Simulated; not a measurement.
According to the unnamed program at the PBEsol level (PAW), Si2Ni in the fluorite or antifluorite type structure (Fm-3m) relaxes to a = 5.388 Å. Ni has 8 nearest neighbours from 2.33 Å (cubic). Against the elements it lies at -0.45 eV/atom, with no fitted shifts.

Electronic character: metallic (no gap).

An equation-of-state fit gives a bulk modulus of 159 GPa. The relaxed-ion elastic constants in GPa are C11 = 199, C12 = 141, C44 = 80.0. The elastic constants imply a Debye temperature near 470 K. The highest mode at Γ lies at 40.7 meV.

The cell was relaxed with PBEsol under the symmetry of its start; of distortions, only those at the zone centre were tested. No spin polarisation was allowed. As this level gives no gap, shear constants depend on the k-mesh and smearing (Fermi–Dirac, 0.1 eV here). The references are the lowest solids computed at this level, not always the standard phases.

Potentials: the earlier of the program's two PAW sets. The files were generated under PBE; for other functionals the program regenerates the frozen cores, and for LDA and PBEsol the local potential too.
